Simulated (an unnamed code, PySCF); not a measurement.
## HCl3Si (SMILES Cl[SiH](Cl)Cl): properties at several levels of theory

| quantity | value | level | conditions |
|---|---|---|---|
| dipole moment | 0.83 D | PBE/def2-TZVPD, PySCF | [1] |
| dipole moment | 0.95 D | ωB97X/def2-TZVPD, PySCF | [2] |
| dipole moment | 0.95 D | ωB97X/def2-TZVPD, PySCF | [1] |
| highest occupied level | -8.03 eV | PBE/def2-TZVPD, PySCF | [1] |
| highest occupied level | -11.85 eV | ωB97X/def2-TZVPD, PySCF | [2] |
| highest occupied level | -11.86 eV | ωB97X/def2-TZVPD, PySCF | [1] |
| mean static polarisability | 69.8 bohr³ | PBE/def2-TZVPD, PySCF | [1] |
| mean static polarisability | 66.2 bohr³ | ωB97X/def2-TZVPD, PySCF | [1] |
| mean static polarisability | 65.8 bohr³ | ωB97X/def2-TZVPD, PySCF | [2] |
| orbital gap | 6.39 eV | PBE/def2-TZVPD, PySCF | [1] |
| orbital gap | 13.15 eV | ωB97X/def2-TZVPD, PySCF | [1] |
| orbital gap | 13.18 eV | ωB97X/def2-TZVPD, PySCF | [2] |
| atomisation energy | 374.6 kcal/mol | CCSD(T)/CBS(cc-pV(Q+d)Z,cc-pV(5+d)Z) + [CCSDT(Q) - CCSD(T)]/cc-pV(D+d)Z + core + X2C, the unnamed code | [3] |
| atomisation energy De | 375.4 kcal/mol | CCSD(T)/CBS(cc-pV(Q+d)Z,cc-pV(5+d)Z), the unnamed code | [4] |
| dipole moment | 0.86 D | measured (NIST CCCBDB, as tabulated in the package chemicals) | [5] |

[1] gas phase, geometry PBE-D3(BJ)/def2-SVP. [2] gas phase, geometry B3LYP-D3(BJ)/def2-SVP. [3] electronic, to ground-state atoms. No spin-orbit coupling. [4] geometry B3LYP-D3(BJ)/def2-TZVP (unnamed code). Frozen core, no spin-orbit coupling. [5] gas phase.

Read each number with its level of theory.
